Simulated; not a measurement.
TaTe (CsCl type), relaxed with PBE (plane waves, PAW): a = 3.4189 Å, b = 3.4189 Å, c = 3.4189 Å, α = 90.00°, β = 90.00°, γ = 90.00°.

```
Item                  Result
--------------------  ------
ΔH_f (eV/atom)          0.21
B₀ by P(V) fit (GPa)     145
```

Q: The same phase is relaxed and computed with PBEsol in the same code. What are the cell and these values now?

A: a = b = c = 3.377 Å, α = β = γ = 90.00°.

- ΔH_f (eV/atom): 0.10
- B₀ by P(V) fit (GPa): 161

Typed or built starts, not in the databases checked: TaTe, CsCl type. All cells were relaxed under the symmetry of their starts (and spin orders); stability against distortions was not tested throughout. Rows with no word on spin ran without spin polarisation. Spin–orbit coupling is left out wherever it is not named.

Potentials: the later of the program's two PAW sets.

The program is a plane-wave DFT code.

Formation energies count from the lowest solids of the elements computed at the same level, not from gases.
